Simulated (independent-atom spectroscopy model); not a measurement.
Computed as the mass-weighted sum of elemental attenuation coefficients from the Elam tables. Densities come from database cells, mostly DFT-relaxed, and some compounds are hypothetical. Photon energy 100 keV.

Q: Which material comes closest to a target of 0.17 for μ/ρ (cm²/g)?
A. Y₂CdSe₄ (4.98 g/cm³)
B. NaCaBe₂B₂O₆F (2.655 g/cm³)
C. Gd₂TiZnO₆ (7.269 g/cm³)
D. Li₃Cu₄F₉ (4.015 g/cm³)
E. NbAl₆Mo (4.658 g/cm³)
F. Cu₃Ni (9.257 g/cm³)

A: B. The values are NaCaBe₂B₂O₆F 0.1703; Li₃Cu₄F₉ 0.3247; Cu₃Ni 0.4550; NbAl₆Mo 0.6530; Y₂CdSe₄ 0.8753; Gd₂TiZnO₆ 1.982.
